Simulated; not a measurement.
NaCuSe:
```xyz
6
Lattice="4.1002 0.0000 0.0000 0.0000 4.1002 0.0000 0.0000 0.0000 6.8960" Properties=species:S:1:pos:R:3 pbc="T T T"
Se     2.0501     0.0000     4.9769
Se     0.0000     2.0501     1.9192
Na     2.0501     0.0000     1.1250
Na     0.0000     2.0501     5.7711
Cu     0.0000     0.0000     3.4480
Cu     2.0501     2.0501     3.4480
```

Relaxed with PBE. Special points in fractions of this cell's reciprocal vectors: Γ (0.000, 0.000, 0.000); X (0.000, 0.500, 0.000); M (0.500, 0.500, 0.000); Z (0.000, 0.000, 0.500); R (0.000, 0.500, 0.500); A (0.500, 0.500, 0.500).

Problem. List the band energies nearest the Fermi level at these points for DFT-PBE with PAW potentials.

Solution. In eV from the Fermi level; about four levels below and three above (degenerate sets whole), none deeper than 8.9 eV; points with the same levels are listed once.

| k | below | above |
|---|---|---|
| Γ | -0.66 -0.03 -0.03 -0.03 | 2.30 2.66 4.45 |
| X | -1.17 -1.17 -0.51 -0.51 | 2.80 2.80 3.99 3.99 |
| M | -1.81 -1.81 -1.20 -1.20 | 2.29 2.29 2.36 2.36 |
| Z | -1.43 -1.31 -0.18 -0.18 | 1.92 2.08 2.90 |
| R | -0.81 -0.81 -0.50 -0.50 | 1.45 1.45 4.35 4.35 |
| A | -1.83 -1.83 -1.16 -1.16 | 3.41 3.41 4.07 4.07 |

Space group P4/nmm. The workflow started from an entry of the Crystallography Open Database (COD). Whether it is the stable phase at ambient conditions was not checked. The PBE relaxation kept the symmetry of its start; its stability against distortions is not shown here. The run is not spin-polarised. The Fermi level of a semimetal is unsure by some 0.05 eV on such meshes. Spin–orbit coupling is left out wherever it is not named.

Potentials: the later of the program's two PAW sets.
